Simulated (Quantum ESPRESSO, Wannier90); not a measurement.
## Wannierisation of Si2Mo (P6₂22)

Materials Project entry mp-8938; symmetrised, unrelaxed at this level. Not found in the COD (Crystallography Open Database) copy used, which has the formula in other groups; not checked further. Computed values, not measurements, from PBE: Quantum ESPRESSO (norm-conserving PseudoDojo potentials, cutoff 64 Ry, no spin polarisation, no spin-orbit coupling) on a Γ-centred 4×4×4 mesh, then Wannier90. Density: 12×12×6 mesh, Gaussian smearing 0.01 Ry. The gap is small at this level and was sampled on the meshes and a path alone.

On the energy scale of pw.x, whose zero is arbitrary, the valence-band maximum lies at 16.77 eV.

Input w.win:

```
num_bands = 21
num_wann = 21
exclude_bands = 1-12,34-85
num_iter = 1000
conv_tol = 1.0e-6
conv_window = 4
num_cg_steps = 100
write_hr = true
write_u_matrices = true
begin projections
f=0.2252,0.0156,0.1751:s
f=-0.1659,-0.1814,-0.3977:s
f=0.2501,-0.1688,0.0786:s
f=-0.2263,0.1779,-0.4167:s
f=-0.1406,-0.0309,0.1617:s
f=-0.3557,0.4956,-0.1440:s
f=-0.2156,0.4647,-0.3896:s
f=0.1167,-0.4013,0.1390:s
f=-0.3658,0.0029,0.1463:s
f=-0.0569,-0.1156,0.3161:s
f=-0.4343,-0.0211,-0.4804:s
f=-0.3374,-0.3702,-0.4692:s
f=0.0785,0.4973,0.0507:s
f=-0.1871,-0.1051,0.3861:s
f=0.4752,0.0686,0.3256:s
f=-0.4954,-0.3541,0.1566:s
f=-0.3995,-0.3093,-0.1357:s
f=0.0617,0.3249,-0.3934:s
f=0.1768,-0.2480,0.2511:s
f=0.1223,-0.2466,-0.1946:s
f=0.4570,0.2424,-0.0955:s
end projections
begin unit_cell_cart
ang
    4.5854702129    0.0000000000    0.0000000000
   -2.2927351065    3.9711336927    0.0000000000
    0.0000000000    0.0000000000    6.5797600000
end unit_cell_cart
begin atoms_frac
Si   0.1638700000 -0.1638700000 -0.1666666667
Si   0.3277400000  0.1638700000  0.1666666667
Si   0.1638700000  0.3277400000  0.5000000000
Si  -0.1638700000  0.1638700000 -0.1666666667
Si  -0.3277400000 -0.1638700000  0.1666666667
Si  -0.1638700000 -0.3277400000  0.5000000000
Mo   0.5000000000  0.0000000000  0.5000000000
Mo   0.5000000000  0.5000000000 -0.1666666667
Mo  -0.0000000000  0.5000000000  0.1666666667
end atoms_frac
mp_grid = 4 4 4
begin kpoints
0.0000000000 0.0000000000 0.0000000000
0.0000000000 0.0000000000 0.2500000000
0.0000000000 0.0000000000 0.5000000000
... (61 more lines: the 4x4x4 mesh through Gamma)
end kpoints
```

Input of pw2wannier90.x that gives the overlap and projection files (equivalent; here they were cut from one run over all bands):

```
&inputpp
  outdir = './out'
  prefix = 'pwscf'
  seedname = 'w'
  write_amn = .true.
  write_mmn = .true.
/
```

Output w.wout (banner and timings cut):

```
                                    ------
                                    SYSTEM
                                    ------

                              Lattice Vectors (Ang)
                    a_1     4.585470   0.000000   0.000000
                    a_2    -2.292735   3.971134   0.000000
                    a_3     0.000000   0.000000   6.579760

                   Unit Cell Volume:     119.81424  (Ang^3)

                        Reciprocal-Space Vectors (Ang^-1)
                    b_1     1.370238   0.791107  -0.000000
                    b_2     0.000000   1.582214   0.000000
                    b_3     0.000000  -0.000000   0.954926

 *----------------------------------------------------------------------------*
 |   Site       Fractional Coordinate          Cartesian Coordinate (Ang)     |
 +----------------------------------------------------------------------------+
 | si   1   0.16387  -0.16387  -0.16667   |    1.12713  -0.65075  -1.09663    |
 | si   2   0.32774   0.16387   0.16667   |    1.12713   0.65075   1.09663    |
 | si   3   0.16387   0.32774   0.50000   |   -0.00000   1.30150   3.28988    |
 | si   4  -0.16387   0.16387  -0.16667   |   -1.12713   0.65075  -1.09663    |
 | si   5  -0.32774  -0.16387   0.16667   |   -1.12713  -0.65075   1.09663    |
 | si   6  -0.16387  -0.32774   0.50000   |    0.00000  -1.30150   3.28988    |
 | mo   1   0.50000   0.00000   0.50000   |    2.29274   0.00000   3.28988    |
 | mo   2   0.50000   0.50000  -0.16667   |    1.14637   1.98557  -1.09663    |
 | mo   3   0.00000   0.50000   0.16667   |   -1.14637   1.98557   1.09663    |
 *----------------------------------------------------------------------------*
                                ------------
                                K-POINT GRID
                                ------------

             Grid size =  4 x  4 x  4      Total points =   64

 *---------------------------------- MAIN ------------------------------------*
 |  Number of Wannier Functions               :                21             |
 |  Number of Objective Wannier Functions     :                21             |
 |  Number of input Bloch states              :                21             |
 |  Output verbosity (1=low, 5=high)          :                 1             |
 |  Timing Level (1=low, 5=high)              :                 1             |
 |  Optimisation (0=memory, 3=speed)          :                 3             |
 |  Length Unit                               :               Ang             |
 |  Post-processing setup (write *.nnkp)      :                 F             |
 |  Using Gamma-only branch of algorithms     :                 F             |
 *----------------------------------------------------------------------------*
 *------------------------------- WANNIERISE ---------------------------------*
 |  Total number of iterations                :              1000             |
 |  Number of CG steps before reset           :               100             |
 |  Trial step length for line search         :             2.000             |
 |  Convergence tolerence                     :         0.100E-05             |
 |  Convergence window                        :                 4             |
 |  Iterations between writing output         :                 1             |
 |  Iterations between backing up to disk     :               100             |
 |  Write r^2_nm to file                      :                 F             |
 |  Write xyz WF centres to file              :                 F             |
 |  Write on-site energies <0n|H|0n> to file  :                 F             |
 |  Use guiding centre to control phases      :                 F             |
 |  Use phases for initial projections        :                 F             |
 *----------------------------------------------------------------------------*
 *-------------------------------- PLOTTING ----------------------------------*
 |  Plotting Hamiltonian in WF basis          :                 T             |
 *----------------------------------------------------------------------------*

 *---------------------------------- K-MESH ----------------------------------*
 +----------------------------------------------------------------------------+
 |                    Distance to Nearest-Neighbour Shells                    |
 |                    ------------------------------------                    |
 |          Shell             Distance (Ang^-1)          Multiplicity         |
 |          -----             -----------------          ------------         |
 |             1                   0.238732                      2            |
 |             2                   0.395554                      6            |
 |             3                   0.462012                     12            |
 |             4                   0.477463                      2            |
 |             5                   0.620027                     12            |
 |             6                   0.685119                      6            |
 |             7                   0.716195                      2            |
 |             8                   0.725521                     12            |
       ... (lines left out)
 +----------------------------------------------------------------------------+
 | The b-vectors are chosen automatically                                     |
 | The following shells are used:                       1,  2                 |
 +----------------------------------------------------------------------------+
 |                        Shell   # Nearest-Neighbours                        |
 |                        -----   --------------------                        |
 |                          1               2                                 |
 |                          2               6                                 |
 +----------------------------------------------------------------------------+
 | Completeness relation is fully satisfied [Eq. (B1), PRB 56, 12847 (1997)]  |
 +----------------------------------------------------------------------------+
 |                  b_k Vectors (Ang^-1) and Weights (Ang^2)                  |
 |                  ----------------------------------------                  |
 |            No.         b_k(x)      b_k(y)      b_k(z)        w_b           |
 |            ---        --------------------------------     --------        |
 |             1         0.000000    0.000000    0.238732     8.773045        |
 |             2         0.000000    0.000000   -0.238732     8.773045        |
 |             3         0.000000    0.395554    0.000000     2.130434        |
 |             4         0.342559    0.197777    0.000000     2.130434        |
 |             5         0.000000   -0.395554    0.000000     2.130434        |
 |             6         0.342559   -0.197777    0.000000     2.130434        |
 |             7        -0.342559   -0.197777    0.000000     2.130434        |
 |             8        -0.342559    0.197777    0.000000     2.130434        |
 +----------------------------------------------------------------------------+
 |                           b_k Directions (Ang^-1)                          |
 |                           -----------------------                          |
 |            No.           x           y           z                         |
 |            ---        --------------------------------                     |
 |             1         0.000000    0.000000    0.238732                     |
 |             2         0.000000    0.395554    0.000000                     |
 |             3         0.342559    0.197777    0.000000                     |
 |             4         0.342559   -0.197777    0.000000                     |
 +----------------------------------------------------------------------------+

 Starting a new Wannier90 calculation ...

 Reading overlaps from w.mmn

 Reading projections from w.amn

 *------------------------------- WANNIERISE ---------------------------------*
 +--------------------------------------------------------------------+<-- CONV
 | Iter  Delta Spread     RMS Gradient      Spread (Ang^2)            |<-- CONV
 +--------------------------------------------------------------------+<-- CONV

 ------------------------------------------------------------------------------
 Initial State
  WF centre and spread    1  (  0.736048,  0.111357,  1.078928 )     9.95376902
  WF centre and spread    2  ( -0.083681, -0.918386, -2.547137 )     6.06547571
  WF centre and spread    3  (  1.210160, -0.661584,  0.457569 )     7.80889454
  WF centre and spread    4  ( -1.102664,  0.629070, -2.649022 )     7.10658141
  WF centre and spread    5  ( -0.380130, -0.042808,  1.115986 )     7.47488554
  WF centre and spread    6  ( -2.124711,  2.106682, -0.854104 )     6.38764896
  WF centre and spread    7  ( -2.365674,  1.823586, -2.637566 )     5.89933935
  WF centre and spread    8  (  1.443893, -2.486291,  1.856605 )    18.44386646
  WF centre and spread    9  ( -1.592409,  0.287414,  0.850997 )     6.24942827
  WF centre and spread   10  (  0.467383, -0.979207,  1.757635 )     8.27142856
  WF centre and spread   11  ( -2.697246, -0.990629, -3.009198 )    19.16499222
  WF centre and spread   12  ( -0.976230, -1.594341, -3.039555 )     5.69322845
  WF centre and spread   13  ( -0.688594,  1.815208, -0.111428 )     5.12635552
  WF centre and spread   14  ( -1.072170, -0.282671,  2.588467 )     7.03405026
  WF centre and spread   15  (  2.038645,  0.472938,  2.027977 )     6.79817664
  WF centre and spread   16  ( -1.492419, -1.667297,  0.845767 )     3.95933538
  WF centre and spread   17  ( -1.027776, -0.713525, -0.723303 )     4.54576619
  WF centre and spread   18  (  0.007189,  1.390803, -2.241046 )     3.65825202
  WF centre and spread   19  (  1.629377, -0.990757,  2.133870 )     5.90278790
  WF centre and spread   20  (  1.322298, -0.960127, -1.662506 )     5.03036081
  WF centre and spread   21  (  1.454802,  0.704493, -0.570065 )     4.26777127
  Sum of centres and spreads ( -5.293909, -2.946072, -5.331128 )   154.84239449

      0     0.155E+03     0.0000000000      154.8423944897  <-- CONV
        O_D=     12.4196166 O_OD=     98.7823572 O_TOT=    154.8423945 <-- SPRD
 ------------------------------------------------------------------------------
      1    -0.341E+01    20.2106872436      151.4326172667  <-- CONV
        O_D=      9.2532235 O_OD=     98.5389731 O_TOT=    151.4326173 <-- SPRD
      2    -0.428E+01     8.5358166925      147.1491480234  <-- CONV
        O_D=      6.6706243 O_OD=     96.8381030 O_TOT=    147.1491480 <-- SPRD
      3    -0.124E+02     5.7045021022      134.7737980444  <-- CONV
        O_D=      4.1177953 O_OD=     87.0155821 O_TOT=    134.7737980 <-- SPRD
      4    -0.933E+01     4.4761133198      125.4403084187  <-- CONV
        O_D=      3.7540458 O_OD=     78.0458419 O_TOT=    125.4403084 <-- SPRD
      5    -0.269E+01     4.8558633737      122.7490242147  <-- CONV
        O_D=      3.4580483 O_OD=     75.6505553 O_TOT=    122.7490242 <-- SPRD
       ... (lines left out)
    100    -0.523E-02     1.1284191666       65.5959565174  <-- CONV
        O_D=      0.2433244 O_OD=     21.7122115 O_TOT=     65.5959565 <-- SPRD
       ... (lines left out)
    200    -0.830E-03     0.0632360731       60.2725379831  <-- CONV
        O_D=      0.1089810 O_OD=     16.5231363 O_TOT=     60.2725380 <-- SPRD
       ... (lines left out)
    252    -0.840E-06     0.0011795853       60.2594624423  <-- CONV
        O_D=      0.1095301 O_OD=     16.5095117 O_TOT=     60.2594624 <-- SPRD
    253    -0.672E-06     0.0011090800       60.2594617706  <-- CONV
        O_D=      0.1095315 O_OD=     16.5095096 O_TOT=     60.2594618 <-- SPRD
    254    -0.492E-06     0.0009755364       60.2594612787  <-- CONV
        O_D=      0.1095323 O_OD=     16.5095083 O_TOT=     60.2594613 <-- SPRD
             <<<     Delta < 1.000E-06  over  4 iterations     >>>
             <<< Wannierisation convergence criteria satisfied >>>
 Final State
  WF centre and spread    1  ( -0.180040, -1.291264, -1.592526 )     2.75908651
  WF centre and spread    2  (  0.362930, -2.856760, -4.386340 )     2.77843336
  WF centre and spread    3  (  1.028270, -0.801622,  0.600659 )     2.75914689
  WF centre and spread    4  ( -1.208314,  0.489655, -2.793815 )     2.75910576
  WF centre and spread    5  ( -0.180061,  1.291283,  1.592493 )     2.75916975
  WF centre and spread    6  ( -3.438940,  1.985478, -1.096659 )     3.49320455
  WF centre and spread    7  ( -2.655558,  1.114481, -2.193501 )     2.77818247
  WF centre and spread    8  (  1.146487, -1.985515,  1.096538 )     3.49325042
  WF centre and spread    9  ( -1.028385,  0.801656,  0.600629 )     2.75919690
  WF centre and spread   10  (  0.180161, -1.291306,  1.592721 )     2.75914616
  WF centre and spread   11  ( -3.377101, -0.489596, -2.793852 )     2.75922696
  WF centre and spread   12  ( -2.292733,  0.000040, -3.289893 )     3.49325970
  WF centre and spread   13  ( -0.000276,  2.228406, -0.000308 )     2.77831648
  WF centre and spread   14  ( -1.208451, -0.489687,  2.793819 )     2.75919801
  WF centre and spread   15  (  1.208436,  0.489599,  2.793738 )     2.75920882
  WF centre and spread   16  ( -0.000181, -2.228467,  0.000178 )     2.77834607
  WF centre and spread   17  ( -1.028317, -0.801704, -0.600519 )     2.75916259
  WF centre and spread   18  (  0.180151,  1.291355, -1.592675 )     2.75919840
  WF centre and spread   19  (  1.929949, -1.114524,  2.193524 )     2.77820637
  WF centre and spread   20  (  2.655509, -1.114250, -2.193197 )     2.77832001
  WF centre and spread   21  (  1.028233,  0.801609, -0.600659 )     2.75909509
  Sum of centres and spreads ( -6.878230, -3.971134, -9.869645 )    60.25946128

         Spreads (Ang^2)       Omega I      =    43.640420671
        ================       Omega D      =     0.109532324
                               Omega OD     =    16.509508283
    Final Spread (Ang^2)       Omega Total  =    60.259461279
```
